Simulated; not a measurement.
Ti3AlC2:
```
CELL_PARAMETERS angstrom
      3.05064     0.00000     0.00000
     -1.52532     2.64193     0.00000
      0.00000     0.00000    18.49587
ATOMIC_POSITIONS crystal
  Ti 0.66667 0.33333 0.37311
  Ti 0.33333 0.66667 0.62689
  Ti 0.33333 0.66667 0.87311
  Ti 0.66667 0.33333 0.12689
  Ti 0.00000 0.00000 0.50000
  Ti 0.00000 0.00000 0.00000
  Al 0.00000 0.00000 0.75000
  Al 0.00000 0.00000 0.25000
  C  0.33333 0.66667 0.43081
  C  0.66667 0.33333 0.56919
  C  0.66667 0.33333 0.93081
  C  0.33333 0.66667 0.06919
```

Relaxed with PBEsol. Special points in fractions of this cell's reciprocal vectors: Γ (0.000, 0.000, 0.000); M (0.500, 0.000, 0.000); K (0.333, 0.333, 0.000); A (0.000, 0.000, 0.500); L (0.500, 0.000, 0.500); H (0.333, 0.333, 0.500).

Question: List the band energies nearest the Fermi level at these points for plane-wave PAW PBEsol.

Answer: In eV from the Fermi level; about four levels below and three above (degenerate sets whole), none deeper than 8.9 eV; points with the same levels are listed once.

| k | below | above |
|---|---|---|
| Γ | -1.48 -1.48 -1.47 -1.47 -1.08 | 0.64 0.73 0.73 |
| M | -1.55 -1.53 -0.73 -0.73 | 1.61 1.92 1.95 |
| K | -1.13 -1.13 -0.77 -0.71 | 0.38 0.38 1.86 |
| A | -1.47 -1.47 -1.47 -1.47 -1.36 -1.36 | 0.70 0.70 0.74 0.74 0.74 0.74 |
| L | -1.54 -1.54 -0.73 -0.73 | 1.68 1.68 2.31 2.31 |
| H | -1.14 -1.14 -0.74 -0.74 | 0.38 0.38 1.98 1.98 |

Space group P6_3/mmc. The workflow started from a Materials Project entry (that database holds measured and hypothetical structures alike); the Crystallography Open Database files this formula in space group No. 194, but the cells were not matched. Whether it is the stable phase at ambient conditions was not checked. Symmetry was held in the PBEsol relaxation; its stability against distortions is not shown here. No spin polarisation was allowed.

Potentials: the earlier of the program's two PAW sets. The files were generated under PBE; for other functionals the program regenerates the frozen cores, and for LDA and PBEsol the local potential too.
